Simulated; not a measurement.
# PtSe2 under strain: Electric field gradients

The cell is a COD entry, relaxed with PBE at fixed cell and then changed (z compressed by 1 %, ions relaxed).

```yaml
crystal:
  lattice:
    - [3.72780, 0.00000, 0.00000]
    - [-1.86390, 3.22837, 0.00000]
    - [0.00000, 0.00000, 4.98099]
  atoms:
    - { symbol: Pt, position: [0.00000, 0.00000, 0.00000] }
    - { symbol: Se, position: [0.33333, 0.66667, 0.26241] }
    - { symbol: Se, position: [0.66667, 0.33333, 0.73759] }
```

Atoms are numbered from 1 in the order listed; like atoms form one site, named after its first atom.

All values are calculated (DFT, PBE, plane waves and PAW, scalar-relativistic, 420 eV cutoff, Γ-centred 14×14×9 k-points, Fermi–Dirac smearing 0.05 eV), not measured.

V_zz is the principal component of the electric field gradient with the largest magnitude, η = (V_xx − V_yy)/V_zz and C_Q = eQV_zz/h.

(1) Give the quadrupolar parameters of the distinct sites.

## Answers

(1) 

```csv
site,atoms (order as listed),first shell,V_zz (10²¹ V/m²),η,C_Q (MHz)
Pt,1,6 Se at 2.52 Å,8.76,0.00,–
Se,"2, 3",3 Pt at 2.52 Å; also 3 Se at 3.20 Å,-2.70,0.00,–
```

An axis of threefold or higher order runs through Pt and Se, so V_zz lies along it and η is zero.

Pt, Se have no stable isotope with a ground-state quadrupole moment in the table, so no C_Q is given.

With no gap above 0.1 eV, as in a metal, the gradients can converge slowly in k. Spin–orbit coupling is left out, which by the program's warning shifts gradients at and beside heavy atoms such as Pt by some per cent, and by up to a factor of two.

The run behind this (3 atoms in its input) took 37 s on one thread of Intel Xeon Platinum 8488C (Sapphire Rapids), with a peak memory of 0.66 GiB. Command: `dft run input.yaml --threads 1 --pin off --max-ram 3072MiB --backend cpu --events-out ev --progress --plain --runs-dir out`. The host was shared with other jobs. The program was a development build.
